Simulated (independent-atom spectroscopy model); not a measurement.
**BP₄S₃Br₃: calculated X-ray and electron spectroscopy data**

Density 2.445 g/cm³ (from a DFT-relaxed cell); formula mass 471 g/mol; mass fractions B 2.3 %, P 26.3 %, S 20.4 %, Br 50.9 %.

**X-ray optical constants.** With n = 1 − δ + iβ, δ and β are computed by summing Henke factors over the formula unit; they are rough near edges. The attenuation length counts photoabsorption alone, and no critical angle is given where β exceeds 0.3 δ.

```
hν (eV)          δ          β  attenuation length (μm)  critical angle (°)
  91.84  1.066e-02  4.000e-03                    0.269                   –
    159  1.386e-03  6.430e-03                   0.0965                   –
    277  3.633e-03  3.306e-03                    0.108                   –
  524.9  1.441e-03  5.080e-04                    0.370                   –
    771  6.892e-04  1.423e-04                    0.900                2.13
  929.7  4.706e-04  7.461e-05                     1.42                1.76
    980  4.218e-04  6.218e-05                     1.62                1.66
 5414.7  1.623e-05  1.104e-06                     16.5               0.326
 8047.8  7.266e-06  2.459e-07                     49.9               0.218
 9251.7  5.469e-06  1.444e-07                     73.9               0.189
  22100  9.677e-07  2.475e-08                      180              0.0797
```

The total electron density is 0.682 per Å³.

**Core-loss edges.** Calculated core-loss signals from Born partial cross sections, each subshell integrated from its own tabulated edge; fine structure, white lines and giant resonances are missing. The tabulated P 2p energy lies about 5 eV above that of elemental phosphorus, near the values of phosphates. Listed are K, p, d and f edges from 35 to 3200 eV; where a pair is split by more than 0.35 of the window only the lower edge is given, and overlap of windows is ignored.

Conditions: 100 keV beam, collection semi-angle 50 mrad, window 100 eV.

```
edge (eV)  assignment  relative intensity  cross section (b)
       69     Br M4,5               100.0             174000
      135      P L2,3                79.1             103000
      162      S L2,3                44.7              77800
      182     Br M2,3                 9.2              16000
      188         B K                 3.8              19700
     1550       Br L3                0.33                569
     2146         P K               0.087                114
     2472         S K               0.045               77.8
```

**Photoelectron survey.** Simulated without chemical shifts from Dirac-Slater cross sections, dipole angular factors and TPP-2M paths; analyser transmission is flat. The TPP-2M gap parameter is set to 0, which shortens the paths if the solid is an insulator. The tabulated P 2p energy lies about 5 eV above that of elemental phosphorus, near the values of phosphates. Listed are full shells bound by more than 14 eV, with kinetic energy above 150 eV and area above 1 % of the strongest (a doublet is listed only if both partners pass the cuts on binding and kinetic energy, and then whole if its stronger partner passes 1 %); Auger lines and the 2s levels of N, O and F are left out, and shallow levels are bands in real solids.

Conditions: photon energy 1486.7 eV, 54.7° between source and analyser.

Peaks as binding energy (eV) (assignment, relative intensity): 16.2 (P 3s, 4.9), 27.0 (Br 4s, 6.1), 69.0 (Br 3d5/2, 53.8), 70.0 (Br 3d3/2, 37.0), 135.3 (P 2p3/2, 32.7), 136.2 (P 2p1/2, 16.7), 162.5 (S 2p3/2, 33.6), 163.6 (S 2p1/2, 17.2), 182.0 (Br 3p3/2, 100.0), 188.0 (B 1s, 4.8), 189.0 (Br 3p1/2, 51.6), 189.3 (P 2s, 47.6), 230.9 (S 2s, 42.3), 257.0 (Br 3s, 44.7).

**Photon attenuation.** Calculated by the mixture rule from the Elam, Ravel and Sieber tables (narrow beam).

```csv
hν (keV),μ/ρ (cm²/g),half-value layer (mm),photo (%),coherent (%),incoherent (%)
2.89,1312,0.00216,99.8,0.2,0.0
3.28,951.0,0.00298,99.7,0.3,0.0
15,63.41,0.0447,98.6,1.2,0.2
17.48,42.42,0.0668,98.3,1.5,0.3
19.6,31.26,0.0907,97.9,1.7,0.4
30,9.816,0.289,95.8,2.9,1.3
50,2.425,1.17,89.2,5.2,5.6
122.1,0.3026,9.37,49.9,8.7,41.4
140.5,0.2409,11.8,41.1,8.4,50.5
511,0.08370,33.9,2.9,2.0,95.0
```
